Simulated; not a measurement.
The relaxed structure here is a generated cell of Pb: the first start was made by placing the elements on the sites of a structure type, and the end was not matched to a known phase here, so it may be hypothetical. Known forms of Pb include space group No. 225.

A relaxed structure of Pb. Calculation: r2SCAN (plane waves to 500 eV, PAW, scalar-relativistic).

```xyz
2
Lattice="0.0000 3.4756 3.4756 3.4756 0.0000 3.4756 3.4756 3.4756 0.0000" Properties=species:S:1:pos:R:3 pbc="T T T"
Pb     1.7378     1.7378     1.7378
Pb     0.0000     0.0000     0.0000
```

Q: Find the space group and the Wyckoff positions (tolerance 0.01 Å).

A: Space group Fd-3m, origin choice 1 (No. 227); a = b = c = 6.951 Å, α = β = γ = 90.00°

| atom | site | symmetry | x | y | z |
|---|---|---|---|---|---|
| Pb | 8a | -43m | 0.0000 | 0.0000 | 0.0000 |

This is the diamond type. (With the origin shifted by half the cell's body diagonal, the same site is called 8b.)

Q: Give the shortest distances between elements (the closest pairs, up to four, under 3.6 Å).

A: Pb–Pb 3.01 Å.

Volume per atom: 41.98 Å³
Band gap: no gap (metallic)
Density of states at the Fermi level: about 0.34 states/eV/atom (0.05 eV Fermi–Dirac broadening, 12×12×12 k-mesh)

No spin polarisation in the result.

The run could not lose the symmetry of its start; a randomly shaken copy of 4 atoms returns to this structure.

All atoms sit on sites fixed by symmetry, so only the cell could relax.
